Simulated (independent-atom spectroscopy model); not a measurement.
Model calculation of the angle-resolved photoelectron peak ratio of a uniform film on a substrate, with effective attenuation lengths from TPP-2M inelastic mean free paths (nominal band gaps) corrected for elastic scattering by the single-scattering albedo, Dirac-Hartree-Slater cross sections, magic-angle geometry in the dipole approximation. Angles are from the surface normal. Film TaN (13.42 g/cm³) on Si (2.33 g/cm³), photon energy 1486.7 eV, peaks Ta 4d5/2 (film) and Si 2s (substrate).

Attenuation lengths: 1.42 nm for the film peak in the film, 1.49 nm for the substrate peak in the film and 2.75 nm in the substrate.

Question: The model is R = R∞·[1 − exp(−d/(L_f cos θ))]/exp(−d/(L_s cos θ)), with L_f and L_s the lengths of the film and substrate peaks in the film, and R∞ = 4.143 the ratio of the two bulk signals. How thick is the film?

```
emission angle (°)  film/substrate ratio
                 0                  7.39
                10                  7.57
                20                  8.16
                30                  9.33
                40                  11.5
                45                  13.3
                50                  16.0
                55                  20.2
```

Answer: d = 1.5 nm. At normal emission 1 − exp(−d/L_f) = 0.652 and exp(−d/L_s) = 0.365, which gives R ≈ 7.39.
